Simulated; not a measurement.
# A decomposition energy, worked out: LaNiI

Computed with an electronic-structure code, DFT PBE, scalar-relativistic, plane waves, PAW. Settings: cutoff 420 eV, Γ-centred meshes spaced at most about 0.3 Å⁻¹, and about 0.25 Å⁻¹ or finer for metals (2π included), Gaussian smearing. Spin is collinear in cells that carry moments; the others ran without spin or lost their moments.

Formation energies are uncorrected and refer to the elements' standard structures at the same level.

Temperature and zero-point effects are left out. Weakly bound directions are ill-defined at this level, which has no dispersion term (LaI3 Cmcm). These runs have no spin–orbit coupling, which can matter for I. No Hubbard U is applied to the 3d shell of Ni. The reference form of I is held partly by dispersion forces, which this level lacks. Another magnetic order may lie lower.

A trial structure of LaNiI (reached from: ErHSe type (P-6m2); relaxed: space group P-6m2 (No. 187), a = 4.572 Å, c = 4.720 Å) has a formation energy of -0.381 eV/atom. At its composition the lowest mixture among the elements and 15 reference phases computed alike (others may be missing) consists of these:

| phase | source | ΔE_f (eV/atom) |
| --- | --- | --- |
| LaI3 (Cmcm) | Materials Project | -1.551 |
| La2Ni7 (R-3m) | Materials Project | -0.310 |
| La2Ni2I (P-6m2) | Materials Project | -0.731 |

**Question.** Write the balanced decomposition and find its energy per atom, per formula unit and per mole of formula units.

**Answer.** Balancing La, Ni and I gives 23 LaNiI → 5 LaI3 + La2Ni7 + 8 La2Ni2I. The left side holds 69 atoms, and the products take 20/69 (LaI3), 9/69 (La2Ni7) and 40/69 (La2Ni2I) of them. The mixture therefore lies at 20/69 × (-1.551) + 9/69 × (-0.310) + 40/69 × (-0.731) = -0.914 eV/atom. The reaction energy is -0.914 − (-0.381) = -0.533 eV/atom. Times 3 atoms that is -1.599 eV per LaNiI, and times 96.485 it is -154 kJ per mole of LaNiI. Decomposition is downhill, so the trial structure is unstable against this mixture.
